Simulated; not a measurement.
## PtS-type PaS

The computed numbers are results of PBE, scalar-relativistic (collinear spin) in a plane-wave PAW code at 420 eV, 8×8×6 k-mesh, Gaussian smearing of 0.05 eV. The datasets are the program's generated set soft_2.

```
Pa S
1.0
     3.86743    0.00000    0.00000
     0.00000    3.86743    0.00000
     0.00000    0.00000    7.43396
Pa S
2 2
Direct
  0.00000 0.50000 0.00000
  0.50000 0.00000 0.50000
  0.00000 0.00000 0.25000
  0.00000 0.00000 0.75000
```

This is a trial structure: such lanthanide and actinide compounds mostly take the rock-salt structure.

Magnetic state: ferromagnetic, site spin moments Pa 0.92 μB.

Path: Γ–X–M–Γ–Z–R–A–Z | X–R | M–A, with Γ = (0.000, 0.000, 0.000), X = (0.000, 0.500, 0.000), M = (0.500, 0.500, 0.000), Z = (0.000, 0.000, 0.500), R = (0.000, 0.500, 0.500), A = (0.500, 0.500, 0.500) in reciprocal vectors of the calculation's cell.

Levels between -5 and 3 eV from the Fermi level at the path's named points:
```tsv
point	spin	below E_F (eV)	above E_F (eV)
Γ	up	-4.74 -4.74 -3.77 -3.41 -3.41 -2.51 -1.71 -1.24 -0.23	0.01 0.22 0.22 0.32 0.32 0.46 0.48 0.69 0.69 0.72 1.68 1.68 1.68 2.33 2.54 2.54
Γ	down	-4.59 -4.59 -3.62 -3.25 -3.25 -1.99 -1.19 -0.61	0.40 0.55 0.81 0.81 0.84 0.88 0.94 0.94 1.11 1.26 1.26 2.12 2.31 2.31 2.76 2.95 2.95
X	up	-4.49 -4.39 -4.36 -3.59 -1.13 -0.58 -0.18 -0.17 0.00	0.31 0.34 0.44 0.56 0.58 0.58 0.61 0.80 0.86 1.23 1.26 1.58 2.53 2.60 2.70
X	down	-4.78 -4.35 -4.24 -4.19 -3.42 -0.61 -0.02	0.46 0.53 0.65 0.72 0.85 0.95 0.96 0.99 1.02 1.24 1.30 1.54 1.76 1.83 2.13 2.95
M	up	-3.74 -3.74 -3.12 -1.55 -0.35 -0.35 -0.14 -0.07	0.04 0.31 0.31 0.33 0.41 0.62 0.72 0.75 0.75 0.98 1.28 1.28 2.26 2.52
M	down	-3.63 -3.63 -2.94 -1.10	0.24 0.24 0.41 0.56 0.75 0.83 0.83 0.86 0.91 1.15 1.15 1.24 1.46 1.58 1.78 1.78 2.75
Z	up	-4.62 -4.62 -3.56 -3.56 -1.99 -1.99 -0.74 -0.74	0.26 0.26 0.26 0.26 0.29 0.29 0.57 0.57 0.71 0.71 1.07 1.07 2.06 2.06
Z	down	-4.47 -4.47 -3.40 -3.40 -1.46 -1.46 -0.19 -0.19	0.71 0.71 0.82 0.82 0.92 0.92 0.96 0.96 1.20 1.20 1.80 1.80 2.57 2.57
R	up	-4.65 -4.04 -3.51 -3.34 -1.11 -0.30 -0.12 -0.01	0.03 0.26 0.27 0.38 0.43 0.63 0.64 0.66 0.79 0.83 1.07 1.31 1.48 1.55 1.85
R	down	-4.50 -3.88 -3.33 -3.18 -0.60	0.30 0.59 0.65 0.69 0.69 0.72 0.87 0.95 1.03 1.18 1.19 1.30 1.39 1.55 1.80 1.94 2.10 2.46
A	up	-4.62 -4.62 -4.05 -4.05 -0.79 -0.79 -0.11 -0.11 -0.04 -0.04	0.36 0.36 0.59 0.59 0.74 0.74 0.76 0.76 0.78 0.78 1.63 1.63
A	down	-4.39 -4.39 -3.88 -3.88 -0.32 -0.32	0.48 0.48 0.72 0.72 0.79 0.79 0.98 0.98 1.17 1.17 1.36 1.36 1.45 1.45 2.22 2.22
```

(1) By these bands, is it a metal or an insulator, and if it has a gap, where are the band edges on this path?

Answer:

(1) A metal: bands cross the Fermi level.

For elements this heavy, spin–orbit coupling would shift levels and gaps; it isn't included here. The run wasn't fully tested for a lower electronic state. Site moments are of spin, integrated over atomic spheres.

Time and hardware: the run behind this (4 atoms in its input, 3 SCF iterations) took 2.2 min on 2 threads (processor not recorded). The program was a development build.
